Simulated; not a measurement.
Which starts lead to the lowest Nb2B4Pt cell?

Method: DFT PBE, scalar-relativistic, plane waves, PAW. Each cell gets a short relaxation within its symmetry: 420 eV, a coarse mesh through Γ, smearing of 0.2 eV, at most 16 steps to 0.08 eV/Å and 0.8 GPa. No spin polarisation. Energies are free energies per atom, good to about 0.1 eV/atom between metallic cells, end volumes are rough, and groups of ends are read at 0.1 Å.

The candidates are structure types from databases with the species swapped and random cells on Wyckoff sites, with guessed sizes.

```tsv
#	made from	sites	V start (Å³/atom)
1	random sites (P6mm)	Nb 2b; B 2b, 2b; Pt 1a	13.9
2	random sites (P6mm)	Nb 2b; B 3c, 1a; Pt 1a	11.5
3	random sites (P4/mmm)	Nb 1b, 1a; B 4l; Pt 1d	11.1
4	random sites (P6/mmm)	Nb 2d; B 4h; Pt 1b	10.9
5	EuAg4Sb2 cell (R-3m)	Nb 6c; B 6c, 6c; Pt 3a	10.5
6	random sites (I4/mmm)	Nb 4e; B 8i; Pt 2b	11.9
7	random sites (P6/mmm)	Nb 2c; B 1b, 3g; Pt 1a	11.7
8	random sites (Immm)	Nb 4f; B 4j, 4e; Pt 2b	13.0
9	Tl2CoF4 cell (I4/mmm)	Nb 4e; B 4e, 4c; Pt 2a	11.5
10	ScV2Ga4 cell (I4/mmm)	Nb 4d; B 8h; Pt 2a	10.1
11	Pr2CdSb4 cell (P-4m2)	Nb 2g; B 1b, 1a, 2g; Pt 1c	11.7
12	LiTa2S4 cell (P-3m1)	Nb 2c; B 2d, 2d; Pt 1b	10.3
13	random sites (R-3m)	Nb 6c; B 9d, 3b; Pt 3a	12.4
14	random sites (Cmmm)	Nb 4i; B 8o; Pt 2d	11.9
15	random sites (I4/mmm)	Nb 4c; B 8f; Pt 2a	13.1
16	random sites (P4mm)	Nb 2c; B 2c, 2c; Pt 1a	12.8
17	random sites (R-3m)	Nb 6c; B 3a, 9e; Pt 3b	12.6
18	random sites (P4mm)	Nb 1a, 1a; B 4d; Pt 1b	14.0
19	Ca2SnS4 cell (Cmmm)	Nb 4f; B 4i, 4h; Pt 2a	11.8
20	Ho2NiSb4 cell (P-4m2)	Nb 2g; B 1c, 1d, 2g; Pt 1b	10.8
21	random sites (P4/mmm)	Nb 1a, 1d; B 4k; Pt 1b	13.8
```

Question: Rank the ends, and say which starts fall together.

Answer: The lowest end has space group P-3m1 (No. 164) and 10.9 Å³/atom; only candidate 12 reaches it. The lowest start before relaxing, candidate 11, ends 0.39 eV/atom higher, so unrelaxed energies would have misled. 1 other end lies within 0.1 eV/atom of it, so the top isn't resolved yet.

```
 #  E start (eV/atom)  E end (eV/atom)  end group  V end (Å³/atom)       finished  same end as
12               2.00             0.00      P-3m1             10.9            yes            -
10               1.18             0.03     I4/mmm             11.1            yes            -
 5               1.38             0.23       R-3m             10.8  stopped early            -
11               0.65             0.39      P-4m2             11.5            yes            -
20               1.70             0.39      P-4m2             11.5            yes           11
14               6.08             0.61       Cmmm             14.7  stopped early            -
 2               3.89             0.81       P6mm             11.5  stopped early            -
19               1.22             0.83       Cmmm             13.0            yes            -
 7               3.01             0.84     P6/mmm             12.4            yes            -
15               3.05             0.87     I4/mmm             12.2            yes            -
 6               2.15             0.94     I4/mmm             12.5            yes            -
 8               3.98             1.04       Immm             12.5  stopped early            -
 9               2.10             1.10     I4/mmm             13.2            yes            -
17               1.56             1.20       R-3m             12.0            yes            -
13               1.25             1.20       R-3m             12.0            yes           17
16               1.87             1.24       P4mm             14.4            yes            -
18               2.73             1.31       P4mm             14.9            yes            -
 1               1.49             1.42       P6mm             13.6            yes            -
 4               3.95             1.70     P6/mmm             16.4            yes            -
21               5.47             2.43     P4/mmm             24.9            yes            -
 3               7.08             2.68     P4/mmm             22.6            yes            -
```

Energies count from the lowest end; groups are read at 0.1 Å. Cells stopped early, at the step cap or the time limit, are upper bounds. Ends are matched loosely, so a merged end can be a slightly distorted copy, and ends listed apart can be strained forms of one structure.

These runs have no spin–orbit coupling, which can matter for Pt. The runs shown took about 15 CPU minutes on Arm Neoverse V1, a shared host. Some structure types and database cells were kept out of the candidates from the start, so a known form may be missing.
